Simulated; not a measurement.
In2HgTe4 in space group I-4 (No. 82; In on 2c, Hg on 2a, Te on 8g, In on 2b) under volume change, the unnamed program at the PBE level (PAW), shape and atoms relaxed at each volume.

```tsv
V (Å³/atom)	E − E(relaxed) (meV/atom)	P (GPa)	gap on the k-mesh (eV)
33.881	23.8	2.55	0.53
34.998	9.8	1.52	0.54
36.115	2.3	0.68	0.54
37.232	0.0	0.00	0.53
38.348	2.0	-0.56	0.53
39.465	7.5	-1.02	0.52
40.582	16.0	-1.41	0.50
```

Task: What does a third-order Birch–Murnaghan fit give for V₀, B₀ and B′?

Result: V₀ = 37.23 Å³/atom, B₀ = 20.7 GPa, B′ = 5.6.

The workflow started from an entry of the Crystallography Open Database (COD). Whether it is the stable phase at ambient conditions was not checked. The PBE relaxation kept the symmetry of its start; its stability against distortions is not shown here. Scalar-relativistic: spin–orbit coupling is off unless named, which matters more the heavier the elements.

Potentials: the later of the program's two PAW sets.
